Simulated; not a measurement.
YN:
```
CELL_PARAMETERS angstrom
      0.00000     2.40998     2.40998
      2.40998     0.00000     2.40998
      2.40998     2.40998     0.00000
ATOMIC_POSITIONS crystal
  Y  0.00000 0.00000 0.00000
  N  0.50000 0.50000 0.50000
```

Relaxed with LDA.

Question: Decompose the optical modes at the zone centre into irreducible representations, and say which are infrared and Raman allowed.

Answer: Point group m-3m: Γ_opt = T1u. Infrared: T1u. Raman: none.

Question: Assign frequencies (DFPT, the unnamed program at the LDA level (PAW)).

Answer: T1u 197 cm⁻¹.

Space group Fm-3m (rock salt). The cell was relaxed with LDA under the symmetry of its start; of distortions, only those at the zone centre were tested. No spin polarisation was allowed. As this level gives no gap, phonon frequencies hold no LO–TO term and depend on the k-mesh and smearing (Fermi–Dirac, 0.1 eV here).

Potentials: the earlier of the program's two PAW sets. The files were generated under PBE; for other functionals the program regenerates the frozen cores, and for LDA and PBEsol the local potential too.
